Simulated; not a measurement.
AlN (rock salt, Fm-3m), PBE (plane waves, PAW). The conduction-band minimum lies at X, with 3 equivalent valleys. Second derivatives d²E/dk² of the lowest band at one valley (eV·Å²), along Cartesian directions:

| direction | d²E/dk² |
|---|---|
| [100] | 13.22 |
| [010] | 22.98 |
| [001] | 22.98 |
| [110] | 18.10 |
| [101] | 18.10 |
| [011] | 22.93 |

Question: Find the principal effective masses, the density-of-states mass and the conductivity mass.

Answer: Off-diagonal terms follow from H_xy = H[110] − (H_xx + H_yy)/2, and m*/mₑ = 7.620 eV·Å² over each eigenvalue: 0.33, 0.33, 0.58. One valley's DOS mass (m₁m₂m₃)^(1/3) = 0.40, conductivity mass 3/(Σ 1/mᵢ) = 0.39 mₑ.

Question: What effective density of states Nc follows at 300 K for parabolic valleys?

Answer: Nc = 2.509e19 × 3 × (0.40)^(3/2) ≈ 1.9e19 cm⁻³.

Question: With the computed static dielectric constant 19.8 (mean of the diagonal), estimate a hydrogenic donor's binding energy and radius.

Answer: E = 13.606 eV × 0.39/19.8² ≈ 14 meV; a = 0.529 Å × ε/m* ≈ 27 Å. Semilocal masses tend to be too small where the gap is.

Question: With ε∞ = 5.19 and ω_LO = 860 cm⁻¹, what Fröhlich coupling constant follows?

Answer: α = (1/ε∞ − 1/ε0) √(m* × 13.606 eV/ħω_LO) = 1.0.

This is a known high-pressure phase of the composition, computed here at zero pressure and temperature. The cell was relaxed with PBE under the symmetry of its start; phonons on a q-mesh show no instability.

Potentials: the later of the program's two PAW sets.
